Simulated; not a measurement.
MoP in space group P-6m2 (No. 187; Mo on 1a, P on 1f) under volume change, the unnamed program at the r²SCAN level (PAW), shape and atoms relaxed at each volume.

```
V (Å³/atom)  E − E(relaxed) (meV/atom)  P (GPa)
-----------  -------------------------  -------
13.120                            97.0    26.03
13.553                             ___      ___
13.985                             9.6     7.33
14.418                             0.0     0.00
14.851                             ___      ___
15.283                            32.9   -11.57
15.716                            70.4   -16.08
```

Q: Some entries are withheld; supply them.

A: 
- 13.553, E − E(relaxed) (meV/atom): 40.7
- 13.553, P (GPa): 15.92
- 14.851, E − E(relaxed) (meV/atom): 8.7
- 14.851, P (GPa): -6.25

Q: What does a third-order Birch–Murnaghan fit give for V₀, B₀ and B′?

A: V₀ = 14.42 Å³/atom, B₀ = 225 GPa, B′ = 4.3.

The r²SCAN relaxation kept the symmetry of its start; of distortions, only those at the zone centre were tested. No spin polarisation was allowed.

Potentials: the later of the program's two PAW sets.
